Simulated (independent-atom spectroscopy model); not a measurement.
## Electron-excited X-ray lines of CeFe₉Si₄

Material: CeFe₉Si₄, density 7.158 g/cm³ (from a DFT-relaxed cell). Calculated thin-foil intensities (RBEB ionisation, xraylib yields and rates) for an ideal detector. Only a fixed set of main lines is modelled (Kα, Kβ; from Sc Lℓ, Lη, Lα, Lβ1-4,6,15, Lγ1-3; from Gd Mα and Mβ, which are rough), and Siegbahn partners within 80 eV are merged at their weighted mean. Lines under 0.5 % are left out.

Conditions: 60 keV beam, spectrum up to 40 keV.

```
energy (keV)  assignment  relative intensity
       0.615       Fe Lℓ                10.1
       0.628       Fe Lη                 2.7
       0.705    Fe Lα1,2                94.9
       0.718      Fe Lβ1                27.1
       0.792    Fe Lβ3,4                 5.4
       1.740    Si Kα1,2                45.9
       1.836    Si Kβ1,3                 1.3
       4.838    Ce Lα1,2                10.7
       5.263      Ce Lβ1                 4.7
       5.276      Ce Lβ4                0.70
       5.363      Ce Lβ3                 1.1
       5.613   Ce Lβ2,15                 1.7
       6.054      Ce Lγ1                0.77
       6.400    Fe Kα1,2               100.0
       7.058    Fe Kβ1,3                13.4
```
